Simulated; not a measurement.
Al: one structure

A model phase of Al is tetragonal.

Simulated powder pattern, Cu Kα, λ = 1.54184 Å (kinematic, ideal powder, no thermal factors, no anomalous dispersion; the 18 strongest lines at most, above 1 %, up to 2θ = 90°):

```
2θ (°)  I/Imax (%)
------  ----------
15.42           77
21.88           19
34.92           43
41.27          100
44.61           24
47.48           21
52.58          9.5
57.62           11
64.93          5.5
68.48          4.5
69.41          4.9
71.37           29
79.24          7.5
79.90          6.5
84.06          5.8
85.49          7.0
86.35          3.8
87.55          7.1
```

Problem. What lattice and cell parameters give these lines?

Solution. Centring I, a = 8.125 Å, b = 8.125 Å, c = 2.740 Å, α = 90.00°, β = 90.00°, γ = 90.00°. Lines: 15.42° (110), 21.88° (200), 34.92° (310), 41.27° (211), 44.61° (400), 47.48° (330), 52.58° (321), 57.62° (411), 64.93° (440), 68.48° (002), 69.41° (600), 71.37° (521), 79.24° (312), 79.90° (611), 84.06° (541), 85.49° (402), 86.35° (640), 87.55° (332). The structure behind the pattern has space group I4/mcm (No. 140); the lines alone need not fix it.

Relaxed structure: PBEsol, not spin-polarised, no dispersion term. This is a model phase: the elements were set into a structure type, and it need not exist. (spglib and pymatgen; tolerance 0.01 Å.)
